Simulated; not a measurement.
# ¹⁷O NMR of the central transition in TiP4O12

Cell: a computed structure from the Materials Project (it need not be an observed phase).

```yaml
crystal:
  lattice:
    - [6.21615, -4.10901, 0.00000]
    - [6.21615, 4.10901, 0.00000]
    - [-4.33416, 0.00000, 8.89210]
  atoms:
    - { symbol: Ti, position: [0.50000, 0.00000, 0.50000] }
    - { symbol: Ti, position: [0.00000, 0.50000, 0.00000] }
    - { symbol: P, position: [0.24831, 0.74108, 0.96653] }
    - { symbol: P, position: [0.25892, 0.75169, 0.53347] }
    - { symbol: P, position: [0.30754, 0.34199, 0.31432] }
    - { symbol: P, position: [0.74108, 0.24831, 0.46653] }
    - { symbol: P, position: [0.75169, 0.25892, 0.03347] }
    - { symbol: P, position: [0.65800, 0.69246, 0.18568] }
    - { symbol: P, position: [0.34199, 0.30754, 0.81432] }
    - { symbol: P, position: [0.69246, 0.65800, 0.68568] }
    - { symbol: O, position: [0.34076, 0.53232, 0.84393] }
    - { symbol: O, position: [0.80698, 0.64489, 0.84481] }
    - { symbol: O, position: [0.19302, 0.35511, 0.15519] }
    - { symbol: O, position: [0.17452, 0.66565, 0.05707] }
    - { symbol: O, position: [0.66565, 0.17452, 0.55707] }
    - { symbol: O, position: [0.53232, 0.34076, 0.34393] }
    - { symbol: O, position: [0.68897, 0.83813, 0.64562] }
    - { symbol: O, position: [0.79164, 0.45614, 0.57534] }
    - { symbol: O, position: [0.45614, 0.79164, 0.07534] }
    - { symbol: O, position: [0.90375, 0.11937, 0.39478] }
    - { symbol: O, position: [0.65924, 0.46768, 0.15607] }
    - { symbol: O, position: [0.64489, 0.80698, 0.34481] }
    - { symbol: O, position: [0.16187, 0.31103, 0.85438] }
    - { symbol: O, position: [0.88063, 0.09625, 0.10522] }
    - { symbol: O, position: [0.11937, 0.90375, 0.89478] }
    - { symbol: O, position: [0.33435, 0.82549, 0.44293] }
    - { symbol: O, position: [0.35511, 0.19302, 0.65519] }
    - { symbol: O, position: [0.82549, 0.33435, 0.94293] }
    - { symbol: O, position: [0.09625, 0.88063, 0.60522] }
    - { symbol: O, position: [0.54386, 0.20836, 0.92466] }
    - { symbol: O, position: [0.20836, 0.54386, 0.42466] }
    - { symbol: O, position: [0.31103, 0.16187, 0.35438] }
    - { symbol: O, position: [0.46768, 0.65924, 0.65607] }
    - { symbol: O, position: [0.83813, 0.68897, 0.14562] }
```

Atom numbers follow the list; atoms alike are taken as one site, whose name carries the number of the first.

All values are calculated (DFT, r2SCAN, plane waves and PAW, scalar-relativistic, 500 eV cutoff, Γ-centred 3×3×3 k-points, Fermi–Dirac smearing 0.02 eV), not measured.

¹⁷O has I = 5/2 and Q = -25.58 mb (Pyykkö 2018); at 14.1 T its Larmor frequency is ν₀ = 81.4 MHz. Only the quadrupole interaction is simulated: positions count from each site's isotropic chemical shift, and J coupling is left out, as are shift anisotropy and dipolar coupling, which fast spinning averages.

Q: What does the ¹⁷O spectrum (fast magic-angle spinning) show for each site?

A: 

```json
{"site": "O11", "first shell": "2 P at 1.59–1.66 Å, angle 130°", "C_Q (MHz)": "-8.34", "η": "0.38", "P_Q (MHz)": "8.53", "δ_QIS (ppm)": "-65.9", "breadth (kHz)": "12.4"}
{"site": "O12", "first shell": "1 P at 1.51 Å, 1 Ti at 1.99 Å, angle 154°", "C_Q (MHz)": "-6.57", "η": "0.06", "P_Q (MHz)": "6.57", "δ_QIS (ppm)": "-39.1", "breadth (kHz)": "6.95"}
{"site": "O14", "first shell": "1 P at 1.55 Å, 1 Ti at 1.94 Å, angle 133°", "C_Q (MHz)": "-5.86", "η": "0.27", "P_Q (MHz)": "5.94", "δ_QIS (ppm)": "-31.9", "breadth (kHz)": "5.94"}
{"site": "O17", "first shell": "1 P at 1.52 Å, 1 Ti at 1.99 Å, angle 135°", "C_Q (MHz)": "-6.16", "η": "0.07", "P_Q (MHz)": "6.16", "δ_QIS (ppm)": "-34.4", "breadth (kHz)": "6.12"}
{"site": "O18", "first shell": "2 P at 1.59–1.63 Å, angle 138°", "C_Q (MHz)": "-8.99", "η": "0.30", "P_Q (MHz)": "9.12", "δ_QIS (ppm)": "-75.3", "breadth (kHz)": "14.1"}
{"site": "O20", "first shell": "1 P at 1.45 Å", "C_Q (MHz)": "-4.72", "η": "0.12", "P_Q (MHz)": "4.73", "δ_QIS (ppm)": "-20.3", "breadth (kHz)": "3.67"}
```

δ_QIS = −(ν_Q²/30ν₀²)[I(I+1) − 3/4](1 + η²/3) × 10⁶ ppm with ν_Q = 3|C_Q|/[2I(2I−1)]; it falls as 1/B₀² in ppm, and the breadth as 1/B₀ in kHz.

At O14 and O17 V_zz points along the shorter of its two bonds, to P (within 11°) in each case. At O20 V_zz points along its bond to P (within 2°).

At this cell the r2SCAN pressure is -5 GPa, so with r2SCAN the cell would shrink if it were relaxed. The entry's cell may itself be off. The largest force is 0.9 eV/Å, so the atoms aren't at the calculated equilibrium and relaxing them would move these values.

Run time: the run behind this (34 atoms in its input) needed 2.5 min on one thread of Intel Xeon Platinum 8175M (Skylake/Cascade Lake). Command: `dft run input.yaml --threads 1 --pin off --max-ram 2560MiB --backend cpu --events-out ev --progress --plain --runs-dir out`. The host was shared, so the time is rough. The program was a development build.
